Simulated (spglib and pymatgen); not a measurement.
Film: BeI2, Ibam (No. 72), a = 6.2629 Å, b = 11.6067 Å, c = 6.0957 Å, α = β = γ = 90.00°.

Substrate: MgO, Fm-3m (No. 225), a = b = c = 4.1940 Å, α = β = γ = 90.00°; face (110).

How well do low-index faces of BeI2 match MgO (110)? Give a small common cell within about 3 % in length and 1 % in angle.

This is not unique; one that fits is lattice matching after Zur and McGill, cells up to 250 Å², about 3 % in length and 1 % in angle, strain as put on the film; geometry alone, chemistry at the interface ignored.

```csv
film face,film meshes,substrate meshes,area (Å²),side 1 (Å),side 2 (Å),angle (°),strain 1 (%),strain 2 (%)
(100),3,17,211.4,12.93,17.04,73.8,-1.4,+1.2
(010),2,6,74.6,5.93,12.58,90.0,-2.7,+0.4
(001),2,12,149.3,11.86,12.58,90.0,+2.2,+0.4
(110),5,16,199.0,5.93,33.68,84.9,-2.7,+1.7
```

MgO: The structure is the DFT-relaxed one (GGA, GGA+U or r2SCAN) of Materials Project entry mp-1265.

Structure: Materials Project mp-570886, relaxed with DFT. Analysis: spglib and pymatgen, 0.01 Å.
